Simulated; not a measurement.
Given:

GeTe:
```
GeTe
1.0
    2.11325     1.22009     3.64703
   -2.11325     1.22009     3.64703
    0.00000    -2.44017     3.64703
Ge Te
1 1
Direct
  0.23389   0.23389   0.23389
  0.76611   0.76611   0.76611
```

This is the PBE-relaxed structure. Tensor components refer to the Cartesian frame of this cell.

### Question
All from plane-wave PAW PBE, unless another level is named. Predict the hole effective mass.

### Answer
0.13, 0.17, 1.3 mₑ (principal values).

### Question
Give the formation energy from the elements (no fitted shifts).

### Answer
-93 meV/atom.

### Question
Give the conduction-band minimum.

### Answer
at L (3 equivalent valleys).

### Question
Give the weight of the valence-edge state by species (Voronoi cells).

### Answer
Te 69 %, Ge 31 %.

### Question
And the weight of the conduction-edge state by species (Voronoi cells)?

### Answer
Ge 71 %, Te 29 %.

### Question
And the valence-band maximum?

### Answer
off the standard path, at k = (0.195, 0.195, 0.370).

Space group R3m. The cell was relaxed with PBE under the symmetry of its start. The references are the lowest solids computed at this level, not always the standard phases. Spin–orbit coupling is left out wherever it is not named.

Potentials: the later of the program's two PAW sets.

Edges and masses are those of Kohn–Sham bands, whose gap is no quasiparticle gap.
